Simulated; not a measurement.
Starting cell, HgS (cinnabar type, space group P3_221):

```xyz
6
Lattice="4.4667 0.0000 0.0000 -2.2334 3.8683 0.0000 0.0000 0.0000 9.7591" Properties=species:S:1:pos:R:3 pbc="T T T"
Hg     3.4371     0.0000     6.5061
Hg    -1.7185     2.9766     3.2530
Hg     0.5148     0.8917     0.0000
S      1.9951     0.0000     1.6265
S     -0.9975     1.7278     8.1326
S      1.2358     2.1405     4.8795
```

Scan: atom 4 (S, nearest neighbour Hg at 2.373 Å; its periodic images, 4.5 Å or more away, move with it) is displaced along Cartesian x, direction (1.000, 0.000, 0.000) in Cartesian axes, by s. The other atoms stay.

Method: PBE (plane waves to 420 eV, PAW, scalar-relativistic). k mesh 7×7×3 (Γ-centred), Fermi-Dirac smearing 0.05 eV. Energies are smeared free energies. HgS was relaxed with its symmetry unable to fall. Spin-orbit coupling is left out, though Hg is heavy. The PAW data are the program's earlier set. The relaxed volume of HgS is well above the measured one; the method has no dispersion term. The zero of ΔE is the undisplaced structure.

```
s (Å)   ΔE (meV/cell)
------  -------------
-0.470           1177
-0.376            733
-0.282            398
-0.188            170
-0.094             40
0.000               0
0.094              36
0.188             135
0.282             283
0.376        withheld
0.470             674
```

Question: Fit a polynomial form (powers 2, 3, 4) to the given rows and predict ΔE at s = 0.376.

Answer: Least squares on the 10 given rows: ΔE = (4353)·s² + (-2436)·s³ + (-730.3)·s⁴, in meV/cell with s in Å; root-mean-square residual 1.9 meV/cell. At 0.376 the fit gives 471 meV/cell; the calculation gives 467 meV/cell, so the interpolation is off by 4 (+0.9 %). The quadratic term alone would give 615 meV/cell.

(For displaced atoms, the force is minus the slope of the energy, and its curvature is a force constant, which sets phonon frequencies.)
